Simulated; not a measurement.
A starting guess for MoPt:

```xyz
2
Lattice="2.7602 0.0000 0.0000 0.0000 2.7602 0.0000 0.0000 0.0000 3.8255" Properties=species:S:1:pos:R:3 pbc="T T T"
Pt     0.0000     0.0000     0.0000
Mo     1.3801     1.3801     1.9127
```

Problem. What pressure does the unnamed program at the r²SCAN level (PAW) find here?

Solution. 14.1 GPa.

Problem. Cell and atoms are relaxed under the start's symmetry. What changes?

Solution. The volume grows by 4.0 % and the energy changes by -92 meV/atom; space group P4/mmm. Structure at the end of this first relaxation, on a 12×12×9 k-mesh:
```xyz
2
Lattice="2.7104 0.0000 0.0000 0.0000 2.7104 0.0000 0.0000 0.0000 4.1271" Properties=species:S:1:pos:R:3 pbc="T T T"
Pt     0.0000     0.0000     0.0000
Mo     1.3552     1.3552     2.0636
```

The start of the workflow was typed in or built on a structure type; neither database checked (COD, Materials Project) lists it. Whether it is the stable phase at ambient conditions was not checked. Symmetry was held in the r²SCAN relaxation; whether a distortion lowers the energy is not shown. The run is not spin-polarised. Spin–orbit coupling is left out wherever it is not named.

Potentials: the later of the program's two PAW sets.
